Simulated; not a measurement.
Cr$_{3}$Si (A15 (Cr3Si type), Pm-3n) at seven volumes, the unnamed program at the r²SCAN level (PAW), scaled uniformly. One row is withheld.

```json
[
 {"V (Å³/atom)": "10.226", "P (GPa)": "30.74"},
 {"V (Å³/atom)": "10.563", "P (GPa)": "18.87"},
 {"V (Å³/atom)": "10.900", "P (GPa)": "8.70"},
 {"V (Å³/atom)": "11.237", "P (GPa)": "0.00"},
 {"V (Å³/atom)": "11.574", "P (GPa)": "-7.44"},
 {"V (Å³/atom)": "11.912", "P (GPa)": "-13.80"},
 {"V (Å³/atom)": "12.249", "P (GPa)": "?"}
]
```

Task: Fit the shown pressures and predict the withheld one.

Result: P = (3/2)B₀(x^(7/2) − x^(5/2))[1 + (3/4)(B′ − 4)(x − 1)] with x = (V₀/V)^(2/3). Least squares on the six rows gives V₀ = 11.237 Å³/atom, B₀ = 268 GPa, B′ = 4.18. At V = 12.249, x = 0.9441 and P = -19.31 GPa. The run itself gave -19.22 GPa.

The r²SCAN relaxation kept the symmetry of its start; of distortions, only those at the zone centre were tested. The workflow began spin-polarised and lost its moments.

Potentials: the later of the program's two PAW sets.
